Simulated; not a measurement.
According to the unnamed program at the PBEsol level (PAW), TeMo in the rock salt structure (Fm-3m) relaxes to a = 5.489 Å. Mo has 6 nearest neighbours from 2.74 Å (octahedral); Te has 6 nearest neighbours from 2.74 Å (octahedral). Its formation energy from the elements is 0.88 eV/atom, with no fitted shifts.

Electronic character: metallic (no gap). Gap from PBEsol with spin–orbit coupling: none (metallic).

The bulk modulus is 129 GPa. The relaxed-ion elastic constants in GPa are C11 = 304, C12 = 41.3, C44 = -62.9. The highest mode at Γ lies at 125 cm⁻¹.

The start of the workflow was typed in or built on a structure type; neither database checked (COD, Materials Project) lists it. Its standing as an ambient phase is unchecked. Symmetry was held in the PBEsol relaxation. At this level the phase is mechanically unstable. The run is not spin-polarised. Its formation energy is positive at this level, so the cell may be metastable or incomplete. As this level gives no gap, shear constants depend on the k-mesh and smearing (Fermi–Dirac, 0.1 eV here). As this level gives no gap, phonon frequencies hold no LO–TO term and depend on the k-mesh and smearing (Fermi–Dirac, 0.1 eV here). On the denser mesh and wider smearing of the elastic run this cell carries a stress of 0.6 GPa. The references are the lowest solids computed at this level, not always the standard phases. Scalar-relativistic: spin–orbit coupling is off unless named, which matters more the heavier the elements.

Potentials: the earlier of the program's two PAW sets. The files were generated under PBE; for other functionals the program regenerates the frozen cores, and for LDA and PBEsol the local potential too.
